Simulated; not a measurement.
MoSe₂ in space group P6_3/mmc (No. 194; Mo on 2c, Se on 4f) under volume change, plane-wave PAW r²SCAN+D4, shape and atoms relaxed at each volume.

```json
[
 {"V (Å³/atom)": "18.915", "E − E(relaxed) (meV/atom)": "27.2", "P (GPa)": "5.54", "gap on the k-mesh (eV)": "0.74"},
 {"V (Å³/atom)": "19.538", "E − E(relaxed) (meV/atom)": "[?]", "P (GPa)": "[?]", "gap on the k-mesh (eV)": "[?]"},
 {"V (Å³/atom)": "20.162", "E − E(relaxed) (meV/atom)": "2.3", "P (GPa)": "1.27", "gap on the k-mesh (eV)": "0.95"},
 {"V (Å³/atom)": "20.785", "E − E(relaxed) (meV/atom)": "0.0", "P (GPa)": "0.00", "gap on the k-mesh (eV)": "1.06"},
 {"V (Å³/atom)": "21.409", "E − E(relaxed) (meV/atom)": "0.7", "P (GPa)": "-0.62", "gap on the k-mesh (eV)": "1.11"},
 {"V (Å³/atom)": "22.032", "E − E(relaxed) (meV/atom)": "4.3", "P (GPa)": "-1.23", "gap on the k-mesh (eV)": "1.23"},
 {"V (Å³/atom)": "22.656", "E − E(relaxed) (meV/atom)": "[?]", "P (GPa)": "[?]", "gap on the k-mesh (eV)": "[?]"}
]
```

Task: Complete the blanks.

Result: 
- 22.656, E − E(relaxed) (meV/atom): 9.6
- 22.656, P (GPa): -1.48
- 22.656, gap on the k-mesh (eV): 1.33
- 19.538, E − E(relaxed) (meV/atom): 10.6
- 19.538, P (GPa): 3.10
- 19.538, gap on the k-mesh (eV): 0.85

Task: What does a third-order Birch–Murnaghan fit give for V₀, B₀ and B′?

Result: V₀ = 20.83 Å³/atom, B₀ = 32.5 GPa, B′ = 13.1.

Task: How does the gap respond to pressure, with its slope against ln V fitted over all seven volumes?

Result: dE_g/d ln V ≈ 3.2 eV, so dE_g/dP = −(dE_g/d ln V)/B₀ ≈ -99 meV/GPa (for the gap sampled on this mesh).

On the expanded side the cell shape changes unevenly: a jumps from 3.307 Å at the relaxed volume to 3.334 Å at 21.409 Å³/atom and then hardly grows, so small differences in energy and gap there are uncertain. The cell was relaxed with r²SCAN+D4 under the symmetry of its start; of distortions, only those at the zone centre were tested. The run is not spin-polarised. Spin–orbit coupling is left out wherever it is not named.

Potentials: the earlier of the program's two PAW sets. The files were generated under PBE; for other functionals the program regenerates the frozen cores, and for LDA and PBEsol the local potential too.
